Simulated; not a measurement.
In DFT-HSE06 with PAW potentials, CaTiO₃ in the cubic perovskite structure (Pm-3m) relaxes to a = 3.842 Å. Ca has 12 nearest neighbours from 2.72 Å (cuboctahedral); Ti has 6 nearest neighbours from 1.92 Å (octahedral).

It is gapped at this level: 3.42 eV (indirect). The valence maximum lies at R and the conduction minimum at Γ.

The bulk modulus is 199 GPa. Bader charges are Ca +1.66, Ti +2.43, O -1.36 e.

A made-up cell: these elements were put on the sites of a structure type; the Crystallography Open Database files this formula in space group No. 221, but the cells were not matched. Its standing as an ambient phase is unchecked. The cell was relaxed with HSE06 under the symmetry of its start; its stability against distortions is not shown here. No spin polarisation was allowed. The hybrid was solved on a coarse mesh, the path and, where they were found, the r²SCAN edge points; its band edges are the extreme levels among these.

Potentials: the later of the program's two PAW sets.
